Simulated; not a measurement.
RbCeTe$_{2}$ in space group R-3m (No. 166; Rb on 3b, Ce on 3a, Te on 6c), DFT-r²SCAN with PAW potentials, all energies at zero smearing, with the estimated change up to a 700 eV cutoff added, with one set of potentials and settings (totals compare only within such a set). Cell of 4 atoms (1 Rb, 1 Ce, 2 Te): -23864.154 eV.

| element | reference phase | E (eV/atom) |
|---|---|---|
| Rb | Cmcm, 2 atoms in the cell | -3278.0015 |
| Ce | Fm-3m, 1 atoms in the cell | -6589.7028 |
| Te | P3_121, 3 atoms in the cell | -6994.8235 |

Formation energy per atom, worked out: (-23864.154 − 1×(-3278.0015) − 1×(-6589.7028) − 2×(-6994.8235))/4 = -1.701 eV/atom (-164 kJ per mol of atoms), at 0 K, without zero-point energy or fitted corrections.

The first step of the workflow began from a Materials Project structure, measured or hypothetical; the Crystallography Open Database files this formula in space group No. 166, but the cells were not matched. Its standing as an ambient phase is unchecked. The r²SCAN relaxation kept the symmetry of its start; its stability against distortions is not shown here. Magnetic state: ferromagnetic, the only order run, not a proven ground state. The cell computed holds one magnetic atom, so no antiferromagnetic order was within reach. The 4f shell is in the valence, and the state reached may lie above the lowest one. Other orbital occupations within this spin state were not tried. No Hubbard U is applied. The references are the lowest solids computed at this level, not always the standard phases. The Ce reference was run without spin polarisation, at 25.3 Å³ per atom, which resembles the collapsed α phase; a magnetic state of Ce, if lower at this level, would make the formation energy less negative. Spin–orbit coupling is left out wherever it is not named.

Potentials: the later of the program's two PAW sets.
